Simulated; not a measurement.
# 17O NMR of the central transition in K₃BePCO₇

Cell: a computed structure from the Materials Project (it need not be an observed phase).

Space group P2_1/m (No. 11); a = 5.2501, b = 8.3631, c = 9.2609 Å, β = 93.88°.

| site | Wyckoff | site symmetry | x | y | z |
| --- | --- | --- | --- | --- | --- |
| K1 | 2e | m | 0.7501 | 0.7500 | 0.9124 |
| K2 | 4f | 1 | 0.2492 | 0.9956 | 0.7084 |
| Be | 2e | m | 0.7889 | 0.2500 | 0.6215 |
| P | 2e | m | 0.7307 | 0.7500 | 0.5631 |
| C | 2e | m | 0.6927 | 0.2500 | 0.8911 |
| O13 | 2e | m | 0.2306 | 0.7500 | 0.9732 |
| O14 | 2e | m | 0.8660 | 0.2500 | 0.7914 |
| O15 | 2e | m | 0.4571 | 0.2500 | 0.8481 |
| O16 | 4f | 1 | 0.7445 | 0.9032 | 0.6545 |
| O18 | 2e | m | 0.4748 | 0.7500 | 0.4641 |
| O19 | 2e | m | 0.0399 | 0.2500 | 0.5390 |

One atom of each set is listed.

The numbers come from a DFT calculation (r2SCAN, plane waves and PAW, scalar-relativistic, 500 eV cutoff, Γ-centred 4×3×3 k-points, Fermi–Dirac smearing 0.02 eV).

17O has I = 5/2 and Q = -25.58 mb (Pyykkö 2018); at 23.5 T its Larmor frequency is ν₀ = 135.7 MHz. Only the quadrupole interaction is simulated: positions count from each site's isotropic chemical shift, and J coupling is left out, as are shift anisotropy and dipolar coupling, which fast spinning averages.

Problem. Give C_Q, η, the quadrupolar product P_Q = |C_Q|(1 + η²/3)^½, the second-order isotropic shift and the breadth of the pattern (fast magic-angle spinning) for each O site.

Solution. 

```json
{"site": "O13", "first shell": "1 C at 1.29 Å; also 4 K at 2.55–3.21 Å", "C_Q (MHz)": "8.16", "η": "0.89", "P_Q (MHz)": "9.17", "δ_QIS (ppm)": "-27.4", "breadth (kHz)": "8.31"}
{"site": "O14", "first shell": "1 C at 1.34 Å, 1 Be at 1.60 Å, angle 123°; also 3 K at 3.06–3.29 Å", "C_Q (MHz)": "-8.04", "η": "0.47", "P_Q (MHz)": "8.33", "δ_QIS (ppm)": "-22.6", "breadth (kHz)": "7.12"}
{"site": "O15", "first shell": "1 C at 1.27 Å; also 3 K at 2.54–2.68 Å, 1 Be at 2.82 Å", "C_Q (MHz)": "8.43", "η": "0.70", "P_Q (MHz)": "9.10", "δ_QIS (ppm)": "-27.0", "breadth (kHz)": "8.41"}
{"site": "O16", "first shell": "1 P at 1.53 Å; also 3 K at 2.71–2.79 Å, 1 Be at 2.93 Å", "C_Q (MHz)": "-5.19", "η": "0.07", "P_Q (MHz)": "5.19", "δ_QIS (ppm)": "-8.79", "breadth (kHz)": "2.61"}
{"site": "O18", "first shell": "1 Be at 1.55 Å, 1 P at 1.57 Å, angle 175°; also 4 K at 3.08–3.33 Å", "C_Q (MHz)": "-6.87", "η": "0.05", "P_Q (MHz)": "6.88", "δ_QIS (ppm)": "-15.4", "breadth (kHz)": "4.56"}
{"site": "O19", "first shell": "1 Be at 1.57 Å, 1 P at 1.58 Å, angle 172°; also 2 K at 2.82 Å", "C_Q (MHz)": "-6.73", "η": "0.12", "P_Q (MHz)": "6.75", "δ_QIS (ppm)": "-14.8", "breadth (kHz)": "4.48"}
```

δ_QIS = −(ν_Q²/30ν₀²)[I(I+1) − 3/4](1 + η²/3) × 10⁶ ppm with ν_Q = 3|C_Q|/[2I(2I−1)]; it falls as 1/B₀² in ppm, and the breadth as 1/B₀ in kHz.

At O18 and O19 V_zz points along the line of its two bonds (within 1°) in each case. At O14 V_zz points along the shorter of its two bonds, to C (within 9°). At O16 V_zz points along its bond to P (within 1°).

The largest force is 0.9 eV/Å, so the atoms aren't at the calculated equilibrium and relaxing them would move these values.

Run time: the run behind this (26 atoms in its input) took 4.9 min of wall time on one thread of Arm Neoverse N1. The command was `dft run input.yaml --threads 1 --pin off --max-ram 2560MiB --backend cpu --events-out ev --progress --plain --runs-dir out`. The host was shared, and the program was a development build.
